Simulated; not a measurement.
TaSnO:
```cif
data_O2Sn2Ta2
_chemical_formula_sum 'Ta2 Sn2 O2'
_space_group_name_H-M_alt 'P4/nmm :1'
_space_group_IT_number 129
_space_group_name_Hall 'P 4ab 2ab -1ab'
_cell_length_a 3.98638
_cell_length_b 3.98638
_cell_length_c 6.62368
_cell_angle_alpha 90.000
_cell_angle_beta 90.000
_cell_angle_gamma 90.000
loop_
_space_group_symop_operation_xyz
  'x, y, z'
  '-y+1/2, x+1/2, z'
  '-x, -y, z'
  'y+1/2, -x+1/2, z'
  'x+1/2, -y+1/2, -z'
  '-y, -x, -z'
  '-x+1/2, y+1/2, -z'
  'y, x, -z'
  '-x+1/2, -y+1/2, -z'
  'y, -x, -z'
  'x+1/2, y+1/2, -z'
  '-y, x, -z'
  '-x, y, z'
  'y+1/2, x+1/2, z'
  'x, -y, z'
  '-y+1/2, -x+1/2, z'
loop_
_atom_site_label
_atom_site_type_symbol
_atom_site_symmetry_multiplicity
_atom_site_Wyckoff_symbol
_atom_site_fract_x
_atom_site_fract_y
_atom_site_fract_z
_atom_site_occupancy
Ta1 Ta 2 c 0.50000 0.00000 0.32566 1
Sn1 Sn 2 a 0.00000 0.00000 0.00000 1
O1 O 2 c 0.00000 0.50000 0.39407 1
```

Relaxed with PBEsol.

Problem. Which orbitals make up the states near the Fermi level in PBEsol in a plane-wave PAW code?

Solution. Within 0.5 eV of the Fermi level: Ta 5d 75 %, O 2p 8 %, Sn 5p 7 %, Ta 6s 6 %. Projections are on Löwdin-orthogonalised atomic valence shells; empty p or d shells of many metals are not among them.

Problem. Tabulate the density of states.

Solution. States/eV per cell of 6 atoms, in 0.25 eV bins, energy from the Fermi level.

```tsv
E (eV)	total	Ta 5d	O 2p	Sn 5p
-7.85	0.82	0.11	0.05	0.22
-7.60	0.97	0.14	0.07	0.21
-7.35	0.82	0.12	0.07	0.19
-7.10	0.64	0.10	0.07	0.17
-6.85	0.59	0.09	0.11	0.16
-6.60	2.07	0.33	0.85	0.47
-6.35	6.45	1.45	3.73	0.58
-6.10	5.66	1.24	3.22	0.60
-5.85	4.89	1.07	2.80	0.56
-5.60	8.21	1.89	5.34	0.44
-5.35	7.38	1.80	4.83	0.32
-5.10	5.14	1.10	3.33	0.35
-4.85	4.57	0.69	3.03	0.41
-4.60	2.99	0.41	1.99	0.33
-4.35	1.89	0.22	1.14	0.32
-4.10	1.64	0.17	0.85	0.38
-3.85	1.38	0.15	0.55	0.46
-3.60	1.40	0.16	0.38	0.66
-3.35	1.53	0.20	0.32	0.75
-3.10	1.51	0.24	0.25	0.78
-2.85	1.95	0.37	0.32	0.98
-2.60	2.69	0.71	0.42	1.24
-2.35	3.56	1.22	0.50	1.51
-2.10	3.36	1.25	0.47	1.36
-1.85	2.97	1.09	0.45	1.16
-1.60	2.99	1.17	0.45	1.10
-1.35	3.06	1.23	0.49	1.08
-1.10	2.69	1.15	0.43	0.86
-0.85	1.80	0.98	0.16	0.40
-0.60	1.79	1.05	0.15	0.30
-0.35	2.34	1.53	0.18	0.30
-0.10	4.94	3.57	0.36	0.40
0.15	6.67	5.26	0.53	0.34
0.40	4.47	3.52	0.41	0.15
0.65	7.27	5.81	0.57	0.25
0.90	7.54	5.90	0.65	0.28
1.15	5.25	3.63	0.58	0.20
1.40	4.41	2.64	0.51	0.10
1.65	4.14	2.32	0.61	0.06
1.90	0.69	0.35	0.05	0.02
2.15	0.93	0.49	0.07	0.04
2.40	7.94	4.94	0.92	0.33
2.65	1.79	0.97	0.23	0.23
2.90	3.16	1.73	0.35	0.71
3.15	4.70	2.22	0.56	1.29
3.40	4.79	2.03	0.52	1.51
3.65	2.85	0.99	0.28	1.00
3.90	1.87	0.55	0.15	0.70
4.15	1.98	0.47	0.11	0.75
4.40	2.27	0.45	0.10	0.85
4.65	2.24	0.40	0.10	0.79
```

The start of the workflow was typed in or built on a structure type; neither database checked (COD, Materials Project) lists it. Whether it is the stable phase at ambient conditions was not checked. Symmetry was held in the PBEsol relaxation; its stability against distortions is not shown here. The run is not spin-polarised. Scalar-relativistic: spin–orbit coupling is off unless named, which matters more the heavier the elements.

Potentials: the earlier of the program's two PAW sets. The files were generated under PBE; for other functionals the program regenerates the frozen cores, and for LDA and PBEsol the local potential too.
